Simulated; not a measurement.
BAs in space group Pm-3n (No. 223; B on 6c, As on 6d) at seven volumes, PBE (plane waves, PAW), scaled uniformly. One row is withheld.

| V (Å³/atom) | P (GPa) | gap on the k-mesh (eV) |
|---|---|---|
| 15.750 | 11.36 | 0.46 |
| 16.269 | 6.98 | 0.50 |
| 16.788 | 3.23 | 0.54 |
| 17.308 | 0.01 | 0.58 |
| 17.827 | ? | ? |
| 18.346 | -5.12 | 0.63 |
| 18.865 | -7.14 | 0.65 |

Fit the shown pressures and predict the withheld one.

P = (3/2)B₀(x^(7/2) − x^(5/2))[1 + (3/4)(B′ − 4)(x − 1)] with x = (V₀/V)^(2/3). Least squares on the six rows gives V₀ = 17.310 Å³/atom, B₀ = 99.1 GPa, B′ = 4.11. At V = 17.827, x = 0.9806 and P = -2.75 GPa. The run itself gave -2.75 GPa.

Do the same for the gap.

A parabola in y = ln(V/V₀) gives E_g = 0.58 + (1.0)y + (-2)y² eV; at y = 0.0294 that is 0.61 eV. The run gave 0.61 eV.

The start of the workflow was typed in or built on a structure type; neither database checked (COD, Materials Project) lists it. It is not the phase usual at ambient conditions (space group No. 216). The cell was relaxed with PBE under the symmetry of its start; its stability against distortions is not shown here. Its formation energy is positive at this level, so the cell may be metastable or incomplete. Spin–orbit coupling is left out wherever it is not named.

Potentials: the later of the program's two PAW sets.
